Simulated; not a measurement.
ZrGeO (P4/nmm), relaxed with r²SCAN (plane waves, PAW): a = 3.403 Å, b = 3.403 Å, c = 7.281 Å, α = 90.00°, β = 90.00°, γ = 90.00°.

```
Item                  Value
--------------------  -----
ΔH_f (eV/atom)        -1.77
B₀ by P(V) fit (GPa)    156
```

Task: The same phase is relaxed and computed with PBE in the same code. What are the cell and these values now?

Result: a = b = 3.4301 Å, c = 7.3042 Å, α = β = γ = 90.00°.

* **ΔH_f (eV/atom)**: -1.59
* **B₀ by P(V) fit (GPa)**: 141

Typed or built starts, not in the databases checked: ZrGeO, P4/nmm (Zr on 2c, Ge on 2a, O on 2c). All cells were relaxed under the symmetry of their starts (and spin orders); stability against distortions was not tested throughout. Named crystals with no word on spin ran without spin polarisation. Spin–orbit coupling is left out wherever it is not named.

Potentials: the earlier of the program's two PAW sets. The files were generated under PBE; for other functionals the program regenerates the frozen cores, and for LDA and PBEsol the local potential too.

The program is a plane-wave DFT code.

Formation energies count from the lowest solids of the elements computed at the same level, not from gases.
